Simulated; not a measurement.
One stationary structure of CdTe. Space group P6₃mc (No. 186), AFLOW prototype AB_hP8_186_ab_ab (B5, as in SiC). These are PBE (plane waves to 420 eV, PAW, scalar-relativistic) values and carry that method's errors.

Space group P6₃mc (No. 186); a = b = 4.677 Å, c = 15.309 Å, α = β = 90.00°, γ = 120.00°

```tsv
atom	site	symmetry	x	y	z
Cd	2a	3m.	0.0000	0.0000	0.0000
Cd	2b	3m.	0.3333	0.6667	0.2502
Te	2a	3m.	0.0000	0.0000	0.3129
Te	2b	3m.	0.3333	0.6667	0.0626
```

For CdTe, the volume per atom is 36.25 Å³ and the shortest distances comes out as Cd–Te 2.87 Å. The k-mesh is 8×8×3.

No spin polarisation in the result.

The run could not lose the symmetry of its start.

The first start was generated by placing the elements on the sites of a structure type. Materials Project lists a structure of CdTe in the same space group, P6₃mc (No. 186); the sites were not compared with it, nor with measured phases. Known forms of CdTe include space group No. 216.
